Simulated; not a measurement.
BaN (zinc blende, F-43m) at seven volumes, DFT-r²SCAN with PAW potentials, scaled uniformly. The cell is hypothetical and was run without spin polarisation. With an odd number of electrons per cell, a ferromagnetic state with moments on N may lie lower, and it was not tried. One row is withheld.

```json
[
 {"V (Å³/atom)": "25.087", "P (GPa)": "4.69"},
 {"V (Å³/atom)": "25.914", "P (GPa)": "2.90"},
 {"V (Å³/atom)": "26.741", "P (GPa)": "1.35"},
 {"V (Å³/atom)": "27.568", "P (GPa)": "0.00"},
 {"V (Å³/atom)": "28.395", "P (GPa)": "-1.16"},
 {"V (Å³/atom)": "29.222", "P (GPa)": "-2.17"},
 {"V (Å³/atom)": "30.049", "P (GPa)": "?"}
]
```

Task: Fit the shown pressures and predict the withheld one.

Result: Third-order Birch–Murnaghan: P = (3/2)B₀(x^(7/2) − x^(5/2))[1 + (3/4)(B′ − 4)(x − 1)] with x = (V₀/V)^(2/3). Least squares on the six rows gives V₀ = 27.571 Å³/atom, B₀ = 41.64 GPa, B′ = 3.75. At V = 30.049, x = 0.9442 and P = -3.05 GPa. The run itself gave -3.04 GPa.

The start of the workflow was typed in or built on a structure type; neither database checked (COD, Materials Project) lists it. Whether it is the stable phase at ambient conditions was not checked. The cell was relaxed with r²SCAN under the symmetry of its start; its stability against distortions is not shown here. Its formation energy is positive at this level, so the cell may be metastable or incomplete. Scalar-relativistic: spin–orbit coupling is off unless named, which matters more the heavier the elements.

Potentials: the earlier of the program's two PAW sets. The files were generated under PBE; for other functionals the program regenerates the frozen cores, and for LDA and PBEsol the local potential too.
